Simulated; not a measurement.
In the unnamed program at the r²SCAN level (PAW), HfO2 in the tetragonal phase (P4_2/nmc; Hf on 2a, O on 4d) relaxes to a = 3.577 Å, c = 5.204 Å. Its formation energy from the elements is -3.72 eV/atom, with no fitted shifts.

The Kohn–Sham gap is 5.27 eV (indirect). The valence maximum lies at Z and the conduction minimum at Γ. The screened hybrid HSE06 puts the gap at 6.37 eV. Gap from r²SCAN with spin–orbit coupling: 5.27 eV. The electron mass is 0.89, 0.89, 1.0 mₑ (principal values).

The bulk modulus is 1910 kbar. The relaxed-ion elastic constants in GPa are C11 = 395, C12 = 246, C13 = 70.5, C33 = 314, C44 = 17.8, C66 = 184. The elastic constants imply a Debye temperature near 371 K. Perturbation theory gives ε∞ = 4.89 (xx = yy), 4.42 (zz). Letting the ions move raises it to ε0 = 175 (xx = yy), 16.7 (zz). Born charges are Hf +5.27, O -2.64 e. Without the LO–TO term the highest mode at Γ lies at 675 cm⁻¹. Bader charges are Hf +2.75, O -1.37 e.

This is a known high-temperature phase of the composition, computed here at zero pressure and temperature. The cell was relaxed with r²SCAN under the symmetry of its start; whether a distortion lowers the energy is not shown. No spin polarisation was allowed. The references are the lowest solids computed at this level, not always the standard phases (solids in place of the gases). Scalar-relativistic: spin–orbit coupling is off unless named, which matters more the heavier the elements.

Potentials: the earlier of the program's two PAW sets. The files were generated under PBE; for other functionals the program regenerates the frozen cores, and for LDA and PBEsol the local potential too.
